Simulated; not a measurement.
TiPbO$_{3}$:
```
CELL_PARAMETERS angstrom
      3.84208     0.00000     0.00000
      0.00000     3.84208     0.00000
      0.00000     0.00000     4.48584
ATOMIC_POSITIONS crystal
  Ti 0.50000 0.50000 0.47500
  Pb 0.00000 0.00000 0.02357
  O  0.50000 0.50000 0.86316
  O  0.50000 0.00000 0.37213
  O  0.00000 0.50000 0.37213
```

Relaxed with r²SCAN.

Map the electron localisation function on the plane through (0.500, 0.500, 0.475) spanned by u = [0, 0, 1] and v = [1, 1, 0] in lattice vectors, from plane-wave PAW r²SCAN.

x is the fraction of u, y of v (the angle between them is 90°; rows are the nearest grid lines); atoms in the plane: Ti at (0.00, 0.00), Pb at (0.55, 0.50), O at (0.39, 0.00).
```
|01553697337998400179610|
|13653698558998400168721|
|67742699889997300036766|
|43201478988742000000124|
|00000256654210000000000|
|00000112111000000000000|
|00000000011111100000000|
|00000001233443211000000|
|00000023445555431100000|
|00001355553212344210000|
|00001455541000134310000|
|00002555530000024421000|
|00002555530000024421000|
|00001455541000134310000|
|00001355553212344210000|
|00000023445555431100000|
|00000001233443211000000|
|00000000011111100000000|
|00000112111000000000000|
|00000256654210000000000|
|43201478988742000000124|
|67742699889997300036766|
|13653698558998400168721|
|01553697337998400179610|
```
Scale: ten equal steps from 0.004 (start of '0') to 0.846 (end of '9'), in the order '0123456789'; x runs from 0.000 to 1.00, y from 0.000 (bottom) to 1.00 (top).

The density is the valence pseudo-density with augmentation charge, so density and ELF within about 1 Å of a nucleus are not all-electron values.

Space group P4mm. Its axis ratio c/a = 1.17 departs by over 6 % from that of the usual cell of this phase: another minimum, or an error of the functional. The r²SCAN relaxation kept the symmetry of its start; whether a distortion lowers the energy is not shown. No spin polarisation was allowed. Spin–orbit coupling is left out wherever it is not named.

Potentials: the later of the program's two PAW sets.
